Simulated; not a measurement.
Problem. SiO₂ in space group C222_1 (No. 20; Si on 8c, O on 8c, O on 4a, O on 4b) is relaxed with the unnamed program at the LDA level (PAW). What lattice parameters of the conventional cell result?

Solution. a = 7.982 Å, b = 8.645 Å, c = 4.702 Å.

Problem. Give the free coordinates with the occupied sites.

Solution. In one choice of origin and axes:

```json
[
 {"atom": "Si", "site": "8c", "symmetry": "1", "x": "0.3124", "y": "0.3398", "z": "0.3659"},
 {"atom": "O", "site": "8c", "symmetry": "1", "x": "0.1904", "y": "0.2927", "z": "0.1073"},
 {"atom": "O", "site": "4a", "symmetry": "2..", "x": "0.2525", "y": "0.0000", "z": "0.0000"},
 {"atom": "O", "site": "4b", "symmetry": ".2.", "x": "0.0000", "y": "0.1397", "z": "0.7500"}
]
```

Problem. Is it a metal or does it have a gap at this level?

Solution. A gap of 5.53 eV, direct.

The first step of the workflow began from a Materials Project structure, measured or hypothetical; the Crystallography Open Database files this formula in space group No. 20, but the cells were not matched. It is not the phase usual at ambient conditions (space group No. 92, 152, 154). The LDA relaxation kept the symmetry of its start; whether a distortion lowers the energy is not shown.

Potentials: the later of the program's two PAW sets.
